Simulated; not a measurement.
# How the vibrations of YHg2 change with volume

These are results of an electronic-structure code, DFT LDA, scalar-relativistic, plane waves, PAW, not measurements. Settings: 420 eV plane-wave cutoff, Γ-centred 12×12×12 mesh, Fermi-Dirac smearing of 0.15 eV. No spin polarisation. Phonons by linear response, acoustic sum rule imposed.

Equilibrium structure at this level:
```
CELL_PARAMETERS angstrom
4.79025 0.00000 0.00000
-2.39513 4.14848 0.00000
0.00000 0.00000 3.35749
ATOMIC_POSITIONS crystal
Y 0.00000 0.00000 0.00000
Hg 0.33333 0.66667 0.50000
Hg 0.66667 0.33333 0.50000
```

In a metal, frequencies depend on the k mesh and the smearing, soft modes most. Spin–orbit coupling is left out, which can shift energies with elements as heavy as these.

Cells at 0.98 and 1.02 times the equilibrium volume were relaxed in shape and atoms as far as symmetry leaves them free; γ = −d ln ν / d ln V, modes matched by rank.

(1) Give the optical frequencies at Γ (cm⁻¹) at the three volumes and the mode Grüneisen parameters.

(2) What pressures hold the two strained cells, and what bulk modulus follows?

Answers

(1)
```tsv
0.98 V	V	1.02 V	γ	degeneracy
46	43	41	2.81	1
106	101	96	2.30	1
128	121	115	2.71	2
145	142	138	1.37	2
```

(2) 1.64 GPa at 0.98 V and -1.47 GPa at 1.02 V, so B = −dP/d ln V ≈ 78 GPa.

Wall-clock times, where recorded: LDA fixed-volume relaxation (2 runs, 3 atoms), 30 to 37 s each; LDA cell relaxation (3 atoms), 66 s; LDA phonon run (3 runs), 3 to 5.1 min each. They ran on one thread of Arm Neoverse V1 or Intel Xeon Platinum 8488C (Sapphire Rapids). The times give a sense of scale, and aren't a controlled comparison. The hosts were shared with other jobs. The program was a development build.
